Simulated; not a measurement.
LiTaO₃:
```yaml
crystal:
  lattice:
    - [2.56838, 1.48286, 4.60019]
    - [-2.56838, 1.48286, 4.60019]
    - [0.00000, -2.96571, 4.60019]
  atoms:
    - { symbol: Li, position: [0.28272, 0.28272, 0.28272] }
    - { symbol: Li, position: [0.78272, 0.78272, 0.78272] }
    - { symbol: Ta, position: [0.99972, 0.99972, 0.99972] }
    - { symbol: Ta, position: [0.49972, 0.49972, 0.49972] }
    - { symbol: O, position: [0.61569, 0.22495, 0.86511] }
    - { symbol: O, position: [0.22495, 0.86511, 0.61569] }
    - { symbol: O, position: [0.86511, 0.61569, 0.22495] }
    - { symbol: O, position: [0.11569, 0.36511, 0.72495] }
    - { symbol: O, position: [0.72495, 0.11569, 0.36511] }
    - { symbol: O, position: [0.36511, 0.72495, 0.11569] }
```

x, y and z are the axes in which the lattice vectors are written.

**Question.** Give the high-frequency dielectric tensor and the Born effective charge tensors of the independent atoms from DFPT, DFT-r²SCAN with PAW potentials.

**Answer.** 
ε∞:
```
4.61  0.00  0.00
0.00  4.61  0.00
0.00  0.00  4.66
```
Z* of atom 1 (Li), rows: field, columns: displacement, in e:
```
 1.16  -0.17   0.00
 0.17   1.16   0.00
 0.00   0.00   1.03
```
Z* of atom 3 (Ta), rows: field, columns: displacement, in e:
```
 7.16   1.43   0.00
-1.43   7.16   0.00
 0.00   0.00   7.15
```
Z* of atom 5 (O), rows: field, columns: displacement, in e:
```
-3.17   1.08  -1.50
 1.05  -2.38   0.98
-1.45   1.01  -2.73
```

Static charges for comparison (Bader): Li1 +0.91, Ta3 +3.04, O5 -1.32 e. Born charges measure polarisation by displacement and can exceed these by far.

Space group R3c. The cell was relaxed with r²SCAN under the symmetry of its start; of distortions, only those at the zone centre were tested. The run is not spin-polarised. Scalar-relativistic: spin–orbit coupling is off unless named, which matters more the heavier the elements.

Potentials: the later of the program's two PAW sets.
